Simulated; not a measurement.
Input for the program (plane-wave DFT, PAW):

```yaml
crystal:
  lattice:
    - [0.0, 3.1413189528, 3.1413189528]
    - [3.1413189528, 0.0, 3.1413189528]
    - [3.1413189528, 3.1413189528, 0.0]
  atoms:
    - { symbol: "Y", position: [0.0, 0.0, 0.0] }
    - { symbol: C, position: [0.5, 0.5, 0.5] }
    - { symbol: C, position: [0.25, 0.25, 0.25] }
    - { symbol: C, position: [0.75, 0.75, 0.75] }
basis:
  ecutwfc: 420
kpoints:
  mp_grid: { grid: [12, 12, 12] }
hamiltonian:
  xc: pbe
scf:
  occupations: { method: gaussian, width: 0.1 }
output:
  forces: true
  stress: true
  eigenvalues: true
  write_density: true
  write_potential: true
  elf: true
  volumetric_format: npy
```

Command:
```bash
dft run input.yaml --threads 1 --pin off --max-ram 1331MiB --backend cpu --events-out ev --progress --plain --runs-dir out
```

Level of theory: DFT PBE, scalar-relativistic, plane waves, PAW.

Abridged output (iterations and final results):

```
SCF iter   1: F=—  HF=-4590.690443 eV  |F-HF|=—  |Δ(HF+E_count)|=         —  Δρ=1.17e-2  dr2=1.61e-1  ethr=1.77e-3  ⟨swp⟩=4.8  Hψ=4850  notcnv=0
SCF iter   2: F=—  HF=-4590.676803 eV  |F-HF|=—  |Δ(HF+E_count)|=   1.36e-2  Δρ=5.79e-3  dr2=3.86e-2  ethr=6.99e-4  ⟨swp⟩=1.0  Hψ=1728  notcnv=0
SCF iter   3: F=—  HF=-4590.673357 eV  |F-HF|=—  |Δ(HF+E_count)|=   3.45e-3  Δρ=6.78e-4  dr2=3.71e-4  ethr=1.68e-4  ⟨swp⟩=1.1  Hψ=1152  notcnv=0  defer=2
SCF iter   4: F=—  HF=-4590.673424 eV  |F-HF|=—  |Δ(HF+E_count)|=   6.77e-5  Δρ=1.26e-4  dr2=7.13e-6  ethr=1.61e-6  ⟨swp⟩=1.9  Hψ=1416  notcnv=0  defer=2
SCF iter   5: F=—  HF=-4590.673424 eV  |F-HF|=—  |Δ(HF+E_count)|=   2.73e-8  Δρ=4.98e-5  dr2=3.52e-6  ethr=3.10e-8  ⟨swp⟩=2.0  Hψ=1678  notcnv=0  defer=2
SCF iter   6: F=-4590.673424 eV  HF=-4590.673424 eV  |F-HF|=1.63e-8  |Δ(HF+E_count)|=   3.02e-7  Δρ=6.24e-6  dr2=2.59e-8  ethr=4.35e-10  ⟨swp⟩=6.4  Hψ=6668  notcnv=0
SCF 1 converged in 6 iterations: F = -4590.673424 eV  dr2 = 2.59e-8
SCF converged after 6 iterations
Free energy (F): -4590.673424 eV
Harris-Foulkes:  -4590.673424 eV  (|F-HF|=1.63e-8)
Internal energy: -4590.659826 eV  (E = F + TS)
E sigma→0 (E₀):  -4590.666625 eV
Entropy (-TS):   -0.013598 eV (-3.400 meV/atom)
Fermi energy:    7.098357 eV
--- Per-component energies (eV) ---
  E_band       = -123.560300
  E_kinetic    = 523.257215
  E_local      = -780.450101  (includes V_loc(G=0)·N_el)
  E_nonlocal   = 133.733364
  E_hartree    = 213.115133
  E_xc         = -305.113457
  E_vxc        = -361.009556  (∫ρ·V_xc dr)
  E_paw        = -3116.822911  (= ΣΔE_a)
  E_vpaw       = -65.320806  (= ΣTr[D̂ρ^β])
  E_aug_tail   = 0.000009  (compensation charges beyond the density's cutoff)
  E_ewald      = -1258.379078
  E_smearing   = -0.013598  (= −TS)
--- Forces (eV/Å), atoms counted from 1 ---
  atom   1  Y      0.00000000     0.00000000     0.00000000
  atom   2  C      0.00000000     0.00000000     0.00000000
  atom   3  C      0.00000000     0.00000000     0.00000000
  atom   4  C      0.00000000     0.00000000     0.00000000
--- Stress (GPa, compression-positive) ---
      -21.167391       0.000000       0.000000
        0.000000     -21.167391       0.000000
        0.000000       0.000000     -21.167391
  P = ⅓ Tr σ = -21.1674 GPa (-211.674 kbar)
--- Band table (eV; the first three rows and the last of 72) ---
  k-point 0: bands = ["-35.1830", "-15.0970", "-15.0970", "-15.0970", "-4.4939", "-0.3266", "0.7561", "4.6671", "4.6671", "4.6671", "6.0977", "6.0977", "6.0977", "9.1551", "9.1551", "9.1551"]
  k-point 1: bands = ["-35.1828", "-15.1043", "-15.0978", "-15.0978", "-4.4260", "-0.4104", "0.6705", "4.6643", "4.6643", "4.6650", "6.0749", "6.0749", "6.4404", "8.9153", "9.1092", "9.1092"]
  k-point 2: bands = ["-35.1820", "-15.1241", "-15.1002", "-15.1002", "-4.2280", "-0.6399", "0.4416", "4.6333", "4.6333", "4.8225", "6.0694", "6.0694", "7.1964", "8.3635", "8.9949", "8.9949"]
  k-point 71: bands = ["-35.1774", "-15.1656", "-15.1656", "-15.1324", "-1.9853", "-1.7477", "-1.7477", "3.3105", "5.4493", "5.4493", "6.4763", "7.6227", "8.5327", "8.6453", "8.9057", "8.9057"]
```

The calculation finished and met its thresholds.

Time and hardware: the PBE single point behind this (4 atoms in its input) took 9 s on one thread (processor not recorded). The program was a development build.
